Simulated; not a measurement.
Input and command of a calculation (plane waves; scalar-relativistic PAW potentials unless the input names others):

```yaml
crystal:
  lattice:
    - [-3.0511373757, 3.0511373757, 6.1378215847]
    - [3.0511373757, -3.0511373757, 6.1378215847]
    - [3.0511373757, 3.0511373757, -6.1378215847]
  atoms:
    - { symbol: Ba, position: [0.75, 0.25, 0.5] }
    - { symbol: Ba, position: [0.25, 0.75, 0.5] }
    - { symbol: Ba, position: [0.5, 0.5, 0.0] }
    - { symbol: Sr, position: [0.0, 0.0, 0.0] }
basis:
  ecutwfc: 420
kpoints:
  mp_grid: { grid: [10, 10, 10] }
hamiltonian:
  xc: pbe96
scf:
  occupations: { method: gaussian, width: 0.1 }
  max_iter: 50
output:
  forces: true
  eigenvalues: true
  stress: true
```

```bash
dft run input.yaml --threads 1 --pin off --max-ram 3072MiB --backend cpu --events-out ev --progress --plain --runs-dir out
```

Q: Will this input run?

A: The program refuses it, because of an unknown functional (hamiltonian.xc: "pbesol" → "pbe96"). With the sound run's settings it is accepted.

Abridged log:
```
Error: YAML parse error: error: line 16 column 7: hamiltonian.xc: unknown variant `pbe96`, expected one of `lda`, `lda-pw`, `pw92`, `pbe`, `pbesol`, `rpbe`, `revpbe`, `blyp`, `pbe0`, `revpbe0`, `b3lyp`, `b3lyp5`, `hse06`, `wpbeh`, `hiss`, `lc_wpbe`, `cam_b3lyp`, `hf`, `r2scan`, `r2scanh`, `r2scan0`, `r2scan50`
  --> <input>:16:7
   |
14 |   mp_grid: { grid: [10, 10, 10] }
15 | hamiltonian:
16 |   xc: pbe96
   |       ^ hamiltonian.xc: unknown variant `pbe96`, expected one of `lda`, `lda-pw`, `pw92`, `pbe`, `pbesol`, `rpbe`, `revpbe`, `blyp`, `pbe0`, `revpbe0`, `b3lyp`, `b3lyp5`, `hse06`, `wpbeh`, `hiss`, `lc_wpbe`, `cam_b3lyp`, `hf`, `r2scan`, `r2scanh`, `r2scan0`, `r2scan50`
17 | scf:
18 |   occupations: { method: gaussian, width: 0.1 }
   |
```